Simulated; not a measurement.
Here is the system:

HfScTaN3:
Space group P3m1 (No. 156); a = b = 3.1421 Å, c = 7.6683 Å, α = β = 90.00°, γ = 120.00°

```csv
atom,site,symmetry,x,y,z
Hf,1a,3m.,0.0000,0.0000,0.9963
Sc,1b,3m.,0.3333,0.6667,0.3379
Ta,1c,3m.,0.6667,0.3333,0.6671
N,1c,3m.,0.6667,0.3333,0.1646
N,1a,3m.,0.0000,0.0000,0.5054
N,1b,3m.,0.3333,0.6667,0.8286
```

This is the PBEsol-relaxed structure.

Q: All from DFT-PBEsol with PAW potentials, unless another level is named. Estimate the electronic character.

A: metallic (no gap).

Q: Next, the formation energy from the elements (no fitted shifts)?

A: -1.74 eV/atom.

Q: Predict the density of states at the Fermi level.

A: 0.28 states/eV per atom (mean over ±0.08 eV).

The start of the workflow was typed in or built on a structure type; neither database checked (COD, Materials Project) lists it. Its standing as an ambient phase is unchecked. The cell was relaxed with PBEsol under the symmetry of its start; whether a distortion lowers the energy is not shown. No spin polarisation was allowed. With an odd number of electrons in the cell and no spin polarisation, the count alone makes it a metal. The references are the lowest solids computed at this level, not always the standard phases (solids in place of the gases). Scalar-relativistic: spin–orbit coupling is off unless named, which matters more the heavier the elements.

Potentials: the earlier of the program's two PAW sets. The files were generated under PBE; for other functionals the program regenerates the frozen cores, and for LDA and PBEsol the local potential too.
